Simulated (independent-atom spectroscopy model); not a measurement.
**Rb₂TlCrF₆: microprobe k-ratios**

Material: Rb₂TlCrF₆, density 4.655 g/cm³ (from a DFT-relaxed cell). k-ratios are calculated against notional pure-element standards by Monte Carlo with 8000 tracks; absorption is included, secondary fluorescence is not, and H to Be give no line. Absorption of lines under 1 keV comes from tables that are poor there, so their k-ratios are uncertain by tens of per cent; lines near an edge of the matrix are ill-defined too.

Input settings:

```yaml
task: "epma"
elements: ["Rb", "Tl", "Cr", "F"]
counts: [2, 1, 1, 6]
density: 4.655   # g/cm^3
beam_energy: 15.0   # keV
take_off_angle: 40   # deg
```

Beam 15 keV at normal incidence, take-off angle 40°.

```
 line  mass share (%)  k-ratio  k / mass fraction  escaping fraction  mean depth (nm)
Rb Lα            31.6    0.273               0.86               0.69              390
Tl Mα            37.8    0.279               0.74               0.69              370
Cr Kα             9.6   0.0989               1.03               0.93              310
 F Kα            21.1   0.0858               0.41               0.25              410
```

Run: 0.71 s of CPU time on 1 thread of Intel(R) Xeon(R) Processor @ 2.60GHz (shared host), peak memory 0.87 GiB. The time includes the standards where they had not yet been cached.
